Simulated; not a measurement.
Molecular dynamics on a 1×1×1 supercell (4 atoms) of NaLaS2 (ordering on rocksalt), relaxed with r2SCAN. Forces come from PBE in a plane-wave code: a Nosé-Hoover thermostat at fixed volume, 300 K, steps of 1.5 fs. Classical nuclei, no spin polarisation; a few dozen steps show the first response, not equilibrium. The structure comes from a prototype and may be hypothetical.

```yaml
crystal:
  lattice:
    - [2.1123632125, 1.2195734694, 6.6155060288]
    - [-2.1123632125, 1.2195734694, 6.6155060288]
    - [0.0, -2.4391469387, 6.6155060288]
  atoms:
    - { symbol: Na, position: [1.0, 0.0, 0.0] }
    - { symbol: La, position: [0.5, 0.5, 0.5] }
    - { symbol: S, position: [0.2455730654, 0.2455730654, 0.2455730654] }
    - { symbol: S, position: [0.7544269346, 0.7544269346, 0.7544269346] }
kpoints:
  mp_grid: { grid: [4, 4, 4] }
hamiltonian:
  xc: pbe
scf:
  occupations: { method: fermi_dirac, width: 0.026 }
md:
  ensemble: nvt_nose_hoover
  temperature: 300
  timestep: 1.5
  n_steps: 40
  initial_velocities: maxwell_boltzmann
  seed: 4466
```

Command: `dft run input.yaml --threads 4 --pin off --max-ram 3686MiB --backend cpu --events-out ev --progress --plain --runs-dir out`.

Question: What wall time did it need on 4 threads of Arm Neoverse V1 (shared host), load about 0.5 per core, and what peak of host memory did it reach?

Answer: About 39 s, with a peak of 0.43 GiB.

```tsv
step	t (fs)	T (K)	free energy F from step 0 (meV/atom)	kinetic energy (meV/atom)	largest force (eV/Å)
0	0	300	0.0	29.1	0.06
1	1.5	298	0.2	28.9	0.10
2	3	295	0.5	28.6	0.14
3	4.5	289	1.0	28.1	0.19
4	6	282	1.7	27.4	0.23
5	7.5	274	2.5	26.6	0.27
6	9	264	3.5	25.6	0.31
7	10.5	253	4.5	24.6	0.34
8	12	241	5.7	23.4	0.38
9	13.5	228	7.0	22.1	0.42
10	15	214	8.4	20.8	0.46
11	16.5	200	9.8	19.4	0.50
12	18	185	11.2	17.9	0.54
13	19.5	170	12.7	16.4	0.58
14	21	154	14.2	15.0	0.61
15	22.5	139	15.7	13.5	0.64
16	24	125	17.1	12.1	0.67
17	25.5	110	18.6	10.7	0.70
18	27	97	19.9	9.4	0.72
19	28.5	84	21.2	8.1	0.74
20	30	72	22.4	6.9	0.76
21	31.5	61	23.4	5.9	0.78
22	33	51	24.4	4.9	0.80
23	34.5	43	25.2	4.1	0.81
24	36	35	25.9	3.4	0.82
25	37.5	30	26.5	2.9	0.82
26	39	26	26.9	2.5	0.82
27	40.5	23	27.2	2.3	0.82
28	42	22	27.3	2.2	0.82
29	43.5	23	27.2	2.2	0.81
30	45	25	27.0	2.4	0.81
31	46.5	29	26.7	2.8	0.79
32	48	34	26.2	3.3	0.78
33	49.5	41	25.6	3.9	0.76
34	51	48	24.9	4.7	0.74
35	52.5	58	24.0	5.6	0.72
36	54	68	23.1	6.6	0.69
37	55.5	79	22.1	7.7	0.66
38	57	91	21.0	8.8	0.64
39	58.5	104	19.9	10.1	0.60
40	60	117	18.7	11.3	0.57
```

The temperature starts at 300 K, is lowest at step 28 (22 K, 42 fs) and ends at 117 K. The thermostat hasn't had time to restore it. The atoms start on their lattice sites with kinetic energy alone, so much of it first passes into potential energy. 

Positions (Å) and forces (eV/Å) at step 40:
```
Na   2.007   1.281   6.635     0.128  -0.163  -0.095
La   0.003   0.020   9.899     0.121  -0.179   0.530
S   -0.020  -0.129   4.927     0.122   0.388  -0.303
S    0.084   0.000  15.012    -0.371  -0.046  -0.132
```
